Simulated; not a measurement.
Values for one crystal, relaxed and computed with an electronic-structure code at the r²SCAN level (PAW); other levels are named.

```yaml
volume_per_atom: 8.92 Å³
band_gap: 6.89 eV (indirect)
Bulk modulus (Birch–Murnaghan fit): 206 GPa
Formation energy from the elements (no fitted shifts): -309 kJ/mol-atom
Electronic dielectric constant ε∞ (DFPT): 3.01 (xx = yy), 2.88 (zz)
debye_temperature_from_the_elastic_constants: 969 K
Young's modulus: 346 GPa
```

### Question
Pick the material that matches.
A) YSiNO2, P4/mmm (Y on 1b, Si on 1c, N on 1d, O on 2f)
B) LaZrNO2, I2_12_12_1 (Pearson symbol oI20)
C) Al2O3, R-3 (Al on 3a, Al on 3b, Al on 6c, O on 18f)
D) HfSO, P2_13 (Hf on 4a, S on 4a, O on 4a)

### Answer
C, Al2O3, R-3 (Al on 3a, Al on 3b, Al on 6c, O on 18f)

The workflow started from a Materials Project entry (that database holds measured and hypothetical structures alike); the Crystallography Open Database copy checked does not list it. It is not the phase usual at ambient conditions (space group No. 167). The r²SCAN relaxation kept the symmetry of its start; its stability against distortions is not shown here. The references are the lowest solids computed at this level, not always the standard phases (solids in place of the gases).

Potentials: the earlier of the program's two PAW sets.
